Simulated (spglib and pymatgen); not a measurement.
**AuBr structure problem**

```cif
data_Au8Br8
_chemical_formula_sum 'Au8 Br8'
_space_group_name_H-M_alt 'I41/amd :1'
_space_group_IT_number 141
_space_group_name_Hall 'I 4bw 2bw -1bw'
_cell_length_a 7.16932
_cell_length_b 7.16932
_cell_length_c 9.16787
_cell_angle_alpha 90.000
_cell_angle_beta 90.000
_cell_angle_gamma 90.000
loop_
_atom_site_label
_atom_site_type_symbol
_atom_site_symmetry_multiplicity
_atom_site_Wyckoff_symbol
_atom_site_fract_x
_atom_site_fract_y
_atom_site_fract_z
_atom_site_occupancy
Au1 Au 8 c 0.00000 0.25000 0.12500 1
Br1 Br 8 e 0.00000 0.00000 0.30267 1
```

### Question
Compute the powder pattern for Fe Kα radiation (λ = 1.93735 Å).

### Answer
Simulated powder pattern, Fe Kα, λ = 1.93735 Å (kinematic, ideal powder, no thermal factors, no anomalous dispersion; the 30 strongest lines at most, above 1 %, up to 2θ = 90°):

```tsv
2θ (°)	I/Imax (%)	hkl
19.75	88	(101)
31.36	17	(200)
33.11	18	(112)
37.33	86	(211)
40.12	100	(202)
40.31	6.3	(103)
44.94	13	(220)
49.53	9.3	(301)
50.00	11	(004)
51.94	55	(213)
56.94	7.9	(312)
59.80	23	(321)
61.94	2.0	(303)
65.43	25	(400)
66.09	15	(105)
69.09	7.4	(411)
69.47	27	(224)
71.07	23	(323)
74.35	3.0	(420)
74.97	1.7	(215)
75.32	1.8	(332)
79.60	31	(422)
79.73	2.2	(413)
83.50	8.6	(305)
86.28	6.7	(431)+(501)
86.64	11	(404)
87.13	13	(206)
```

Structure: Materials Project mp-570140, relaxed with DFT. Worked out with spglib and pymatgen to 0.01 Å.
